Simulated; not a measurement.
**Computed properties of AlB₂**

AlB₂:
```xyz
3
Lattice="2.9955 0.0000 0.0000 -1.4977 2.5941 0.0000 0.0000 0.0000 3.2622" Properties=species:S:1:pos:R:3 pbc="T T T"
Al     0.0000     0.0000     0.0000
B      1.4977     0.8647     1.6311
B      0.0000     1.7294     1.6311
```

Space group P6/mmm (No. 191); conventional cell a = 2.9955 Å, b = 2.9955 Å, c = 3.2622 Å, α = 90.00°, β = 90.00°, γ = 120.00°.

Method: the unnamed program at the r²SCAN level (PAW). Structure relaxed to zero pressure with the same functional. Other levels are named where they apply.

**Cell and energy**

```
Quantity                                                       Result
-----------------------------------------------------  --------------
Volume per atom                                               8.45 Å³
Density                                                    3.18 g/cm³
Formation energy from the elements (no fitted shifts)  -0.045 eV/atom
```

**Electronic structure**

```
Quantity                                                                    Result
------------------------------------  --------------------------------------------
Electronic character                                             metallic (no gap)
Density of states at the Fermi level  0.12 states/eV per atom (mean over ±0.08 eV)
```

**Mechanics**

```
Property                                                                                        Value
--------------------------------------------  -------------------------------------------------------
Bulk modulus (Birch–Murnaghan fit)                                                            184 GPa
Pressure derivative B′                                                                            4.1
Elastic constants (relaxed ions, GPa)         C11 = 590, C12 = 95.1, C13 = 4.7, C33 = 407, C44 = 44.0
Mechanical stability                                           stable (all eigenvalues of C positive)
Hill bulk and shear moduli                                                            194 and 126 GPa
Young's modulus                                                                               311 GPa
Poisson's ratio                                                                                  0.23
Debye temperature from the elastic constants                                                   1020 K
```

**Phonons**

```
Property                                        Value
-----------------------------  ----------------------
Highest zone-centre frequency               29.60 THz
Zone-centre stability          no imaginary mode at Γ
```

**Charges**

```
Quantity                     Value
-------------  -------------------
Bader charges  Al +2.32, B -1.16 e
```

The cell was relaxed with r²SCAN under the symmetry of its start. As this level gives no gap, shear constants depend on the k-mesh and smearing (Fermi–Dirac, 0.1 eV here). As this level gives no gap, phonon frequencies hold no LO–TO term and depend on the k-mesh and smearing (Fermi–Dirac, 0.1 eV here). On the denser mesh and wider smearing of the elastic run this cell carries a stress of 0.7 GPa. The references are the lowest solids computed at this level, not always the standard phases.

Potentials: the later of the program's two PAW sets.
